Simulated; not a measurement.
A starting guess for SrCl$_{2}$:

```
CELL_PARAMETERS angstrom
      0.00000     3.48835     3.48835
      3.48835     0.00000     3.48835
      3.48835     3.48835     0.00000
ATOMIC_POSITIONS crystal
  Sr 0.00000 0.00000 0.00000
  Cl 0.25000 0.25000 0.25000
  Cl 0.75000 0.75000 0.75000
```

Question: What pressure does DFT-PBEsol with PAW potentials find here?

Answer: -1.1 GPa.

Question: Cell and atoms are relaxed under the start's symmetry. What changes?

Answer: The volume shrinks by 2.8 % and the energy changes by -3 meV/atom; space group Fm-3m. Structure at the end of this first relaxation, on a coarse k-mesh:
```
CELL_PARAMETERS angstrom
      0.00000     3.45532     3.45532
      3.45532     0.00000     3.45532
      3.45532     3.45532     0.00000
ATOMIC_POSITIONS crystal
  Sr 0.00000 0.00000 0.00000
  Cl 0.25000 0.25000 0.25000
  Cl 0.75000 0.75000 0.75000
```

The cell was relaxed with PBEsol under the symmetry of its start.

Potentials: the later of the program's two PAW sets.
